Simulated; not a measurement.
The relaxed structure here is a generated cell of Sn: the first start was made by placing the elements on the sites of a structure type, and the end was not matched to a known phase here, so it may be hypothetical. Known forms of Sn include space group No. 141, 227.

One stationary structure of Sn. Space group Fmmm (No. 69). Calculation: PBE (plane waves to 420 eV, PAW, scalar-relativistic).

```cif
data_Sn8
_chemical_formula_sum 'Sn8'
_space_group_name_H-M_alt 'Fmmm'
_space_group_IT_number 69
_space_group_name_Hall '-F 2 2'
_cell_length_a 3.36196
_cell_length_b 5.70117
_cell_length_c 11.93524
_cell_angle_alpha 90.000
_cell_angle_beta 90.000
_cell_angle_gamma 90.000
loop_
_space_group_symop_operation_xyz
  'x, y, z'
  '-x, -y, -z'
  '-x, -y, z'
  'x, y, -z'
  'x, -y, -z'
  '-x, y, z'
  '-x, y, -z'
  'x, -y, z'
  'x, y+1/2, z+1/2'
  '-x, -y+1/2, -z+1/2'
  '-x, -y+1/2, z+1/2'
  'x, y+1/2, -z+1/2'
  'x, -y+1/2, -z+1/2'
  '-x, y+1/2, z+1/2'
  '-x, y+1/2, -z+1/2'
  'x, -y+1/2, z+1/2'
  'x+1/2, y, z+1/2'
  '-x+1/2, -y, -z+1/2'
  '-x+1/2, -y, z+1/2'
  'x+1/2, y, -z+1/2'
  'x+1/2, -y, -z+1/2'
  '-x+1/2, y, z+1/2'
  '-x+1/2, y, -z+1/2'
  'x+1/2, -y, z+1/2'
  'x+1/2, y+1/2, z'
  '-x+1/2, -y+1/2, -z'
  '-x+1/2, -y+1/2, z'
  'x+1/2, y+1/2, -z'
  'x+1/2, -y+1/2, -z'
  '-x+1/2, y+1/2, z'
  '-x+1/2, y+1/2, -z'
  'x+1/2, -y+1/2, z'
loop_
_atom_site_label
_atom_site_type_symbol
_atom_site_symmetry_multiplicity
_atom_site_Wyckoff_symbol
_atom_site_fract_x
_atom_site_fract_y
_atom_site_fract_z
_atom_site_occupancy
Sn1 Sn 8 i 0.00000 0.00000 0.13276 1
```
(The calculation used a cell of 2 atoms; values per cell refer to that cell.)

For Sn, the volume per atom comes out as 28.60 Å³, the density is 6.89 g/cm³ and the band gap is no gap (metallic). The density of states at the Fermi level is about 0.60 states/eV/atom (0.05 eV Fermi–Dirac broadening, 16×16×16 k-mesh) and the shortest distances comes out as Sn–Sn 3.17 Å. The k-mesh is 16×16×16.

Band energies at high-symmetry points (eV from the Fermi level; labels of this space group; no spin-orbit coupling), from −5 eV up to 3.6 eV:

```
point                           energies
-----  ---------------------------------
Γ                                  -4.58
Y      -4.49 -3.51 -1.73 -1.47 3.11 3.18
T             -3.74 -3.14 2.42 2.98 3.37
Z                             -0.42 0.20
Σ0           -2.50 -2.27 -1.91 0.17 2.15
U0           -2.50 -2.27 -1.91 0.17 2.15
C0     -4.69 -2.66 -2.49 -0.86 0.30 0.58
A0     -4.69 -2.66 -2.49 -0.86 0.30 0.58
```

No spin polarisation in the result.

The run could not lower the symmetry of its start; a shaken copy of this end point relaxes with PBE to P2/m (No. 10) at a tolerance of 0.01 Å, P6/mmm (No. 191) at 0.1 Å, 0.04 eV/atom lower.
